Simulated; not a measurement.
**Is this TiHg stable against decomposition?**

Method: DFT PBE, scalar-relativistic, plane waves, PAW. Settings: cutoff 420 eV, Γ-centred meshes spaced at most about 0.3 Å⁻¹, and about 0.25 Å⁻¹ or finer for metals (2π included), Gaussian smearing. Spin is collinear in cells that carry moments; the others ran without spin or lost their moments.

The zero of energy is the elements' standard structures at the same level; no fitted shifts are applied. The references include crystalline Hg.

Temperature and zero-point effects are left out. Spin–orbit coupling, which can matter for Hg, is left out. Another magnetic order may lie lower.

The competitors are the elements and 3 reference phases of this chemical system (from databases or known types: Ti3Hg, TiHg, TiHg3), relaxed at the same level; other known phases may be missing.

The candidate was reached from: random cell.

```cif
data_structure
_symmetry_space_group_name_H-M 'Fm-3m'
_symmetry_Int_Tables_number 225
_cell_length_a 5.5778
_cell_length_b 5.5778
_cell_length_c 5.5778
_cell_angle_alpha 90.000
_cell_angle_beta 90.000
_cell_angle_gamma 90.000
_cell_volume 173.53
loop_
_atom_site_label
_atom_site_type_symbol
_atom_site_symmetry_multiplicity
_atom_site_Wyckoff_symbol
_atom_site_fract_x
_atom_site_fract_y
_atom_site_fract_z
_atom_site_occupancy
Ti1 Ti 4 b 0.50000 0.00000 0.00000 1
Hg1 Hg 4 a 0.00000 0.00000 0.00000 1
```

The lowest competing mixture at this composition:

```json
{"phase": "Hg", "space group": "-", "source": "element", "share of atoms": "0.3333", "ΔE_f (eV/atom)": "-0.0188"}
{"phase": "Ti3Hg", "space group": "Pm-3n (No. 223)", "source": "Materials Project", "share of atoms": "0.6667", "ΔE_f (eV/atom)": "-0.122"}
```

The lowest database cell of Hg (-0.0188) lies slightly below the reference, hence the non-zero entry.

Task: What are the hull's energy here, the candidate's formation energy and its margin?

Result: The hull lies at -0.088 eV/atom, the weighted sum of the last column. The candidate has 0.397 eV/atom, which is 0.48 eV/atom above it. The candidate matches no cell in the subsets of the Crystallography Open Database and the Materials Project at hand. The margin is far too high for a likely synthesis. The Crystallography Open Database lists this formula in another space group (No. 123). It has the rock salt type. It carries parallel moments up to 0.6 μB.
